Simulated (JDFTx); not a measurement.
An input for a modified build of JDFTx (SnO2(010), linear PCM (GLSSA13), water, 1 M KCl; bohr, hartree) and the course of its log:

```
lattice \
  6.1244133973 0.0000000000 0.0000000000 \
  0.0000000000 9.1965033636 0.0000000000 \
  0.0000000000 0.0000000000 47.6210983406
coords-type Lattice
ion O 0.0000000000 0.6299021025 -0.1870614773 0
ion O 0.0000000000 0.2895263496 -0.1078639082 0
ion O 0.5000000000 0.8080186310 -0.0853846143 0
ion O 0.5000000000 0.1789600000 -0.0079515000 0
ion O 0.0000000000 0.6789600000 0.0079515000 0
ion O 0.0000000000 0.3080186310 0.0853846143 0
ion O 0.5000000000 0.7895263496 0.1078639082 0
ion O 0.5000000000 0.1299021025 0.1870614773 0
ion Sn 0.5000000000 0.5149023268 -0.1440223710 0
ion Sn 0.0000000000 0.0000000000 -0.0475000000 0
ion Sn 0.5000000000 0.5000000000 0.0475000000 0
ion Sn 0.0000000000 0.0149023268 0.1440223710 0
ion-species pseudo/o_pbe_v1.2.upf
ion-species pseudo/sn_pbe_v1.4.upf
elec-cutoff 20 100
elec-ex-corr gga-PBE
coulomb-interaction Slab 001
coulomb-truncation-embed 0 0 0
kpoint-folding 6 4 1
elec-smearing Fermi 0.003
elec-n-bands 61
target-mu -0.229316
electronic-scf nIterations 100 energyDiffThreshold 1e-07
fluid LinearPCM
pcm-variant GLSSA13
fluid-solvent H2O
fluid-cation K+ 1
fluid-anion Cl- 1
fluid-minimize nIterations 400 knormThreshold 1e-11
wavefunction read f0.wfns
elec-initial-eigenvals f0.eigenvals
elec-initial-fillings read f0.fillings
fluid-initial-state f0.fluidState
dump-name f0_u2.$VAR
dump End State Ecomponents EigStats BandEigs Forces ElecDensity IonicPositions Fillings Kpoints Dtot FluidDebug BoundCharge FluidDensity
```

```
[one cycle in 5 is shown, and the last three; fluid-solver lines are left out]
	FillingsUpdate:  mu: -0.229316000  nElectrons: 103.149736
SCF: Cycle:  0   G: -384.548555405575428   dG: +8.917e-02   |Residual|: 9.763e-02   |deigs|: 6.759e-09
	FillingsUpdate:  mu: -0.229316000  nElectrons: 103.868138
SCF: Cycle:  5   G: -384.637465662542184   dG: +3.954e-04   |Residual|: 1.013e-02   |deigs|: 6.143e-04
	FillingsUpdate:  mu: -0.229316000  nElectrons: 103.910882
SCF: Cycle: 10   G: -384.638339829207496   dG: -5.672e-05   |Residual|: 2.154e-03   |deigs|: 2.074e-04
	FillingsUpdate:  mu: -0.229316000  nElectrons: 103.897426
SCF: Cycle: 15   G: -384.638604894479045   dG: +4.369e-05   |Residual|: 1.228e-03   |deigs|: 1.674e-04
	FillingsUpdate:  mu: -0.229316000  nElectrons: 103.836509
SCF: Cycle: 20   G: -384.638589235058305   dG: -3.179e-05   |Residual|: 6.079e-03   |deigs|: 1.500e-03
	FillingsUpdate:  mu: -0.229316000  nElectrons: 103.767302
SCF: Cycle: 25   G: -384.638426806680002   dG: +4.637e-05   |Residual|: 1.055e-02   |deigs|: 1.449e-04
	FillingsUpdate:  mu: -0.229316000  nElectrons: 103.864495
SCF: Cycle: 30   G: -384.638872103185236   dG: +5.413e-05   |Residual|: 3.160e-03   |deigs|: 3.731e-04
	FillingsUpdate:  mu: -0.229316000  nElectrons: 103.811846
SCF: Cycle: 35   G: -384.638669413812124   dG: +8.029e-06   |Residual|: 7.176e-03   |deigs|: 2.020e-03
	FillingsUpdate:  mu: -0.229316000  nElectrons: 103.884990
SCF: Cycle: 40   G: -384.638904878555763   dG: +2.582e-05   |Residual|: 1.100e-03   |deigs|: 2.417e-04
	FillingsUpdate:  mu: -0.229316000  nElectrons: 103.852533
SCF: Cycle: 45   G: -384.639558188661965   dG: -8.752e-05   |Residual|: 1.543e-03   |deigs|: 1.758e-04
	FillingsUpdate:  mu: -0.229316000  nElectrons: 103.825412
SCF: Cycle: 50   G: -384.639985255703209   dG: -9.938e-05   |Residual|: 1.142e-03   |deigs|: 4.615e-04
	FillingsUpdate:  mu: -0.229316000  nElectrons: 103.804137
SCF: Cycle: 55   G: -384.639894883569184   dG: -1.250e-05   |Residual|: 2.545e-03   |deigs|: 1.895e-04
	FillingsUpdate:  mu: -0.229316000  nElectrons: 103.811608
SCF: Cycle: 60   G: -384.640168049916895   dG: -3.432e-05   |Residual|: 1.302e-03   |deigs|: 1.771e-04
	FillingsUpdate:  mu: -0.229316000  nElectrons: 103.804648
SCF: Cycle: 65   G: -384.640246083155887   dG: +3.791e-06   |Residual|: 1.731e-03   |deigs|: 5.035e-04
	FillingsUpdate:  mu: -0.229316000  nElectrons: 103.810274
SCF: Cycle: 70   G: -384.640269142771160   dG: +3.828e-05   |Residual|: 1.468e-03   |deigs|: 2.970e-04
	FillingsUpdate:  mu: -0.229316000  nElectrons: 103.772904
SCF: Cycle: 75   G: -384.640406977429222   dG: -1.565e-05   |Residual|: 1.049e-03   |deigs|: 9.604e-05
	FillingsUpdate:  mu: -0.229316000  nElectrons: 103.774633
SCF: Cycle: 80   G: -384.640468171054977   dG: -1.532e-05   |Residual|: 1.164e-03   |deigs|: 1.072e-04
	FillingsUpdate:  mu: -0.229316000  nElectrons: 103.769522
SCF: Cycle: 85   G: -384.640476551998063   dG: +1.681e-05   |Residual|: 9.558e-04   |deigs|: 4.408e-04
	FillingsUpdate:  mu: -0.229316000  nElectrons: 103.772439
SCF: Cycle: 90   G: -384.640441071033251   dG: -5.360e-06   |Residual|: 8.625e-04   |deigs|: 9.969e-05
	FillingsUpdate:  mu: -0.229316000  nElectrons: 103.769601
SCF: Cycle: 95   G: -384.640474363882618   dG: -8.089e-06   |Residual|: 1.081e-03   |deigs|: 1.158e-04
	FillingsUpdate:  mu: -0.229316000  nElectrons: 103.773767
SCF: Cycle: 97   G: -384.640473052540074   dG: +2.062e-06   |Residual|: 9.144e-04   |deigs|: 1.661e-04
	FillingsUpdate:  mu: -0.229316000  nElectrons: 103.767512
SCF: Cycle: 98   G: -384.640475815882269   dG: -2.763e-06   |Residual|: 1.162e-03   |deigs|: 1.943e-04
	FillingsUpdate:  mu: -0.229316000  nElectrons: 103.768254
SCF: Cycle: 99   G: -384.640467013938007   dG: +8.802e-06   |Residual|: 9.681e-04   |deigs|: 7.191e-05
SCF: None of the convergence criteria satisfied after 100 iterations.
IonicMinimize: Iter:   0  G: -384.640467013938007  |grad|_K:  0.000e+00
IonicMinimize: Converged (|grad|_K<1.000000e-04).
```

This run gave no converged result. The electronic loop ended without meeting its threshold, so the last energy, electron count and forces aren't results.
